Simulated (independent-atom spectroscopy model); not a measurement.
Simulated: specular X-ray reflectivity by Parratt recursion with Névot-Croce roughness and Henke factors; no beam divergence or background; θ is the grazing angle of incidence, not 2θ. Photon energy 8047.8 eV (λ = 1.5406 Å).

Question: A film of CuO lies on MgO (density 3.58 g/cm³, roughness 0.56 nm). What thickness, density and surface roughness give this curve?

(θ (°), log₁₀ R): (0.080, 0.00), (0.110, -0.01), (0.140, -0.01), (0.170, -0.01), (0.200, -0.01), (0.230, -0.01), (0.260, -0.02), (0.290, -0.03), (0.320, -0.05), (0.350, -0.43), (0.380, -0.68), (0.410, -1.19), (0.440, -1.37), (0.470, -1.26), (0.500, -1.83), (0.530, -1.87), (0.560, -1.67), (0.590, -2.00), (0.620, -2.43), (0.650, -2.09), (0.680, -2.11), (0.710, -2.54), (0.740, -2.67), (0.770, -2.39), (0.800, -2.48), (0.830, -2.90), (0.860, -2.91), (0.890, -2.66), (0.920, -2.77), (0.950, -3.16), (0.980, -3.14), (1.010, -2.92), (1.040, -3.00), (1.070, -3.36), (1.100, -3.37), (1.130, -3.15), (1.160, -3.20), (1.190, -3.52), (1.220, -3.59), (1.250, -3.37), (1.280, -3.38), (1.310, -3.65), (1.340, -3.78), (1.370, -3.58), (1.400, -3.55), (1.430, -3.77), (1.460, -3.94), (1.490, -3.78), (1.520, -3.71), (1.550, -3.88), (1.580, -4.08), (1.610, -3.96), (1.640, -3.87), (1.670, -3.99), (1.700, -4.19), (1.730, -4.14), (1.760, -4.03), (1.790, -4.10), (1.820, -4.28), (1.850, -4.30)

Answer: The curve was made with thickness 34.3 nm, density 6.11 g/cm³ and roughness 0.16 nm. In a fit the fringe spacing fixes the thickness, the fringe contrast, and the critical angle where the film's is the higher one, the density, and the decay at high angle the roughness. Three successive clear minima on this grid, from 1.46° to 1.7°, give λ/(2Δsin θ) ≈ 37 nm without a refraction correction.
